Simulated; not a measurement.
Ge in space group Ia-3 (No. 206; Ge on 16c) at seven volumes, the unnamed program at the r²SCAN level (PAW), atoms relaxed at each in a fixed cubic cell. One row is withheld.

```csv
V (Å³/atom),P (GPa)
19.235,7.71
19.870,4.76
20.504,2.18
21.138,0.00
21.772,-1.84
22.406,?
23.040,-4.71
```

Problem. Fit the shown pressures and predict the withheld one.

Solution. Third-order Birch–Murnaghan: P = (3/2)B₀(x^(7/2) − x^(5/2))[1 + (3/4)(B′ − 4)(x − 1)] with x = (V₀/V)^(2/3). Least squares on the six rows gives V₀ = 21.143 Å³/atom, B₀ = 66.35 GPa, B′ = 4.40. At V = 22.406, x = 0.9621 and P = -3.39 GPa. The run itself gave -3.40 GPa.

The workflow started from a Materials Project entry (that database holds measured and hypothetical structures alike); the Crystallography Open Database copy checked does not list it. It is not the phase usual at ambient conditions (space group No. 227). The r²SCAN relaxation kept the symmetry of its start; whether a distortion lowers the energy is not shown.

Potentials: the later of the program's two PAW sets.
